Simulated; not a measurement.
The relaxed structure here is a generated cell of As: the first start was made by placing the elements on the sites of a structure type, and the end was not matched to a known phase here, so it may be hypothetical. Known forms of As include space group No. 166.

A relaxed structure of As. Space group Pnma (No. 62). Method: PBE (plane waves to 420 eV, PAW, scalar-relativistic).

```cif
data_As8
_chemical_formula_sum 'As8'
_space_group_name_H-M_alt 'Pnma'
_space_group_IT_number 62
_space_group_name_Hall '-P 2ac 2n'
_cell_length_a 11.39573
_cell_length_b 3.87183
_cell_length_c 3.97348
_cell_angle_alpha 90.000
_cell_angle_beta 90.000
_cell_angle_gamma 90.000
loop_
_atom_site_label
_atom_site_type_symbol
_atom_site_symmetry_multiplicity
_atom_site_Wyckoff_symbol
_atom_site_fract_x
_atom_site_fract_y
_atom_site_fract_z
_atom_site_occupancy
As1 As 4 c 0.01852 0.25000 0.29266 1
As2 As 4 c 0.23611 0.25000 0.33109 1
```

- Volume per atom = 21.91 Å³
- Band gap = zero (metallic)
- Density of states at the Fermi level = about 0.13 states/eV/atom (0.05 eV Fermi–Dirac broadening, 4×12×12 k-mesh)
- Shortest distances = As–As 2.48 Å
- k-mesh = 4×12×12

Band energies at high-symmetry points (eV from the Fermi level; labels of this space group; no spin-orbit coupling), from −5 eV up to 2.6 eV:

```json
[
 {"point": "Γ", "energies": "-4.04 -3.97 -3.25 -3.21 -2.98 -2.95 -2.67 -2.56 -2.07 -1.79 -1.79 1.70 2.17 2.61"},
 {"point": "X", "energies": "-4.64 -4.64 -3.75 -3.75 -3.74 -3.74 -2.33 -2.33 -2.25 -2.25 -1.23 -1.23 1.64 1.64 2.09 2.09"},
 {"point": "S", "energies": "-3.90 -3.90 -3.90 -3.90 -1.79 -1.79 -1.79 -1.79 -0.65 -0.65 -0.65 -0.65 0.26 0.26 0.26 0.26 1.19 1.19 1.19 1.19"},
 {"point": "Y", "energies": "-4.90 -4.90 -2.58 -2.58 -1.78 -1.78 -1.71 -1.71 -0.72 -0.72 -0.53 -0.53 -0.08 -0.08 0.20 0.20 0.58 0.58 1.63 1.63 1.63 1.63"},
 {"point": "Z", "energies": "-4.95 -4.95 -2.34 -2.34 -2.33 -2.33 -0.82 -0.82 -0.69 -0.69 -0.63 -0.63 -0.19 -0.19 0.65 0.65 1.04 1.04 1.37 1.37 1.56 1.56"},
 {"point": "U", "energies": "-4.17 -4.17 -3.60 -3.60 -2.33 -2.33 -0.90 -0.90 -0.58 -0.58 -0.29 -0.29 -0.07 -0.07 0.73 0.73 1.05 1.05 1.29 1.29"},
 {"point": "R", "energies": "-4.54 -4.54 -4.54 -4.54 -2.84 -2.84 -2.84 -2.84 2.35 2.35 2.35 2.35"},
 {"point": "T", "energies": "-4.01 -4.01 -3.89 -3.89 -1.55 -1.55 1.45 1.45 1.90 1.90"}
]
```

No spin polarisation in the result.

The run could not lose the symmetry of its start, so the end can be a saddle point.

It was reached from a disturbed copy of a P6₃/mmc (No. 194) cell (AFLOW prototype A_hP4_194_ac (A3', as in La)), against which it lies -0.47 eV/atom.
